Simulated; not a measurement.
AlN (wurtzite), relaxed and computed with several functionals (plane waves, PAW).

| functional | a (Å) | c (Å) | V (Å³/atom) | gap (eV) | ΔH_f (eV/atom) | B₀ by P(V) fit (GPa) | K_Hill (GPa) | G_Hill (GPa) | ε∞ | ε0 | highest Γ mode, no LO–TO term (cm⁻¹) | electron conductivity mass (mₑ) | Θ_D (K) |
|---|---|---|---|---|---|---|---|---|---|---|---|---|---|
| r²SCAN | 3.107 | 4.979 | 10.40 | 4.88 | -1.62 | 210 | 211 | 133 | 4.20 | 8.18 | 740 | 0.31 | 964 |
| PBE | 3.130 | 5.018 | 10.65 | 4.03 | -1.36 | 192 | 193 | 120 | 4.55 | 8.81 | 705 | 0.29 | 921 |
| LDA | 3.089 | 4.943 | 10.21 | 4.42 | -1.67 | 210 | 210 | 124 | 4.47 | 8.53 | 729 | 0.32 | 930 |

All cells were relaxed under the symmetry of their starts (and spin orders); stability against distortions was not tested throughout.

Potentials: the later of the program's two PAW sets.

The program is a plane-wave DFT code.

Formation energies count from the lowest solids of the elements computed at the same level, not from gases.
